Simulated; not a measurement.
SiGe3:
```
SiGe3
1.0
   -1.89878     1.89878     4.81455
    1.89878    -1.89878     4.81455
    1.89878     1.89878    -4.81455
Si Ge
1 3
Cartesian
  0.00000   0.00000   0.00000
  0.00000   1.89878   2.40728
  1.89878   0.00000   2.40728
  0.00000   0.00000   4.81455
```

Relaxed with LDA. Special points in fractions of this cell's reciprocal vectors: Γ (0.000, 0.000, 0.000); X (0.000, 0.000, 0.500); P (0.250, 0.250, 0.250); N (0.000, 0.500, 0.000); M (0.500, 0.500, -0.500); S (0.289, 0.711, -0.289); S0 (-0.289, 0.289, 0.289); R (-0.078, 0.078, 0.500); G (0.500, 0.500, -0.078).

### Question
List the band energies nearest the Fermi level at these points for LDA in a plane-wave PAW code.

### Answer
In eV from the Fermi level; about four levels below and three above (degenerate sets whole), none deeper than 8.9 eV; points with the same levels are listed once.

```csv
k,below,above
Γ,-2.15 -2.15 -2.05 -2.05,0.61 0.88 5.60 5.60
X,-2.93 -2.80 -0.87 -0.70,4.17 4.27 7.99
P,-4.72 -4.69 -4.69 -4.46,1.62 1.62 1.63
N,-1.39 -1.28 -0.63 -0.47,0.88 1.07 2.16
M,-3.89 -3.62 -3.62 -3.25,0.71 0.75 0.76 0.76
S,-5.40 -2.47 -1.70 -0.29,1.13 1.33 1.38
R,-2.83 -2.69 -0.75 -0.58,3.77 3.87 8.18
```

Space group I4/mmm. The workflow started from a Materials Project entry (that database holds measured and hypothetical structures alike); the Crystallography Open Database copy checked does not list it. This close-packed ordering is hypothetical: Si–Ge alloys at ambient conditions have the diamond structure. The cell was relaxed with LDA under the symmetry of its start. At this level the phase is dynamically unstable (imaginary phonons). Its formation energy is positive at this level. Spin–orbit coupling is left out wherever it is not named.

Potentials: the later of the program's two PAW sets.
